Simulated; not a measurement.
input.yaml:

```yaml
crystal:
  lattice:
    - [4.3693741021, 0.0, 0.0]
    - [0.0, 4.3693741021, 0.0]
    - [0.0, 0.0, 4.3693741021]
  atoms:
    - { symbol: Pa, position: [0.0, 0.0, 0.0], spin: 0.05 }
    - { symbol: Si, position: [0.0, 0.5, 0.5] }
    - { symbol: Si, position: [0.5, 0.5, 0.0] }
    - { symbol: Si, position: [0.5, 0.0, 0.5] }
basis:
  ecutwfc: 420
  ecutrho_ratio: 4
kpoints:
  mp_grid: { grid: [4, 4, 4] }
hamiltonian:
  xc: pbesol
scf:
  occupations: { method: gaussian, width: 0.05 }
output:
  forces: true
  stress: true
  eigenvalues: true
  populations: true
magnetization:
  spin_polarized: true
```

Launched as:
```sh
dft run input.yaml --threads 4 --pin off --max-ram 4096MiB --backend cpu --events-out ev --progress --plain --runs-dir out
```

The structure was built from a prototype; whether the compound forms in it isn't claimed.

**Question.** Predict the main results.

**Answer.** Pressure -17.5 GPa, gap on the mesh zero (metallic), no spin moment left (PBEsol, scalar-relativistic).

The output:

```
band count auto-derived: 22 (N_el = 25.0; filled up to band 13; 17 by the electrons, moments and atoms)
Pseudopotentials: kind: paw
Pseudopotential: Pa, paw, valence charge 13, recommended cutoff 420 eV (normal), Pa.paw
Pseudopotential: Si, paw, valence charge 4, recommended cutoff 420 eV (normal), Si.paw
Crystal: 4 atoms, lattice volume = 83.418 Å³
Basis set: ecut = 420 eV, 1647 PW (Γ), exchange–correlation on 60×60×60 points (8 copies of the dense FFT grid, shifted against one another)
Bands: 22, of which v1, the nominal top of the filled ones, is band 13 counted from 1 (12 counted from 0)
Symmetry: 48 space group operations
Space group: Pm-3m (ITA 221), of the structure as read, at distance tolerance 4.4e-5 Å
Magnetic group: BNS 221.92 (UNI 1594), of the structure as read, at distance tolerance 4.4e-5 Å
k-points: 10 of 64
Initial density: superposition of atomic densities (chi_scale 0.1, normalization cell)
Starting moments: Σ|m| = 0.05 μB on 1 of 4 sites
Initial wavefunctions: pseudopotential atomic-orbital guess
Functional: x = pbesol(κ = 0.804, μ = 0.12346), c = pbesol(β = 0.046)
```

SCF trace (energy estimate counted from the last row):
```
iteration  ΔE (eV)  density residual (eV)
        1   -0.443                9.70e-1
        2   -0.184                4.65e-1
        3    0.038                1.46e-2
        4    0.007                3.08e-3
        5  3.6e-05                6.86e-5
        6  2.0e-06                2.73e-6
        7    0.000                4.84e-8
        8    0.000                6.56e-8
        9    0.000                1.70e-8
       10    0.000               2.19e-10
```

```
SCF 1 converged in 10 iterations: F = -15332.331655 eV  dr2 = 2.19e-10
SCF converged after 10 iterations
Magnetization:  0.0000 μB (12.5000 up, 12.5000 down)
Absolute magnetization: 0.0000 μB (∫|ρ↑−ρ↓|, with the PAW one-centre terms)
Per-site moments (μB) at R_I (Å): [(-0.00001, 1.27447), (0.00000, 1.27447), (0.00000, 1.27447), (0.00000, 1.27447)]
Free energy (F): -15332.331655 eV
E sigma→0 (E₀):  -15332.328979 eV
Entropy (-TS):   -0.005353 eV (-1.338 meV/atom)
Fermi energy:    10.996852 eV
--- Forces (eV/Å), atoms counted from 1 ---
  atom   1  Pa     0.00000000     0.00000000     0.00000000
  atom   2  Si     0.00000000     0.00000000     0.00000000
  atom   3  Si     0.00000000     0.00000000     0.00000000
  atom   4  Si     0.00000000     0.00000000     0.00000000
--- Stress (GPa, compression-positive) ---
      -17.527627       0.000000       0.000000
        0.000000     -17.527627       0.000000
        0.000000       0.000000     -17.527627
  P = ⅓ Tr σ = -17.5276 GPa (-175.276 kbar)
--- Band table (eV; the first three rows and the last of 20) ---
  k-point 0 ↑: bands = ["-31.0372", "-7.5526", "-7.5526", "-7.5526", "0.0756", "5.3636", "5.3636", "8.2124", "8.2124", "8.2124", "10.4806", "10.4806", "10.4806", "11.9199", "12.0332", "12.0332", "12.0332", "12.4411", "12.4411", "12.4411", "12.5416", "13.1609"]
  k-point 1 ↑: bands = ["-31.0348", "-7.7113", "-7.5373", "-7.5373", "0.7124", "4.2855", "5.7305", "7.9688", "7.9688", "8.8539", "9.2926", "10.0988", "10.0988", "11.7596", "11.9480", "11.9480", "12.1644", "12.3484", "12.6368", "12.9040", "12.9040", "13.5673"]
  k-point 2 ↑: bands = ["-31.0325", "-7.8599", "-7.5218", "-7.5218", "2.2263", "2.3806", "6.3591", "7.6778", "7.6778", "8.0566", "10.0605", "10.0605", "10.7738", "11.3711", "11.7000", "11.9517", "11.9517", "12.5188", "12.5852", "12.6552", "13.1880", "13.1880"]
  k-point 9 ↓: bands = ["-31.0237", "-7.7363", "-7.7363", "-7.7363", "3.4434", "3.4434", "3.4434", "5.8005", "8.4294", "8.4294", "8.4294", "11.5737", "11.5737", "11.5737", "11.8884", "11.8884", "11.8884", "12.2321", "12.5304", "14.4714", "14.4714", "15.8269"]
--- Löwdin populations: 4 sites ---
  site symbol       q [e]    m [muB]
     0     Pa     13.4754     0.0000
     1     Si      3.7958     0.0000
     2     Si      3.7958     0.0000
     3     Si      3.7958     0.0000
```

Cost: 1.5 s on 4 threads of Arm Neoverse V2, on a shared host, peak memory 0.4 GiB.

Scalar-relativistic only: spin–orbit splittings of the heavy atoms' levels are missing. The starting moments died out; a magnetic state reached from other starts isn't excluded. The k-mesh is coarse, so small energy differences aren't converged.
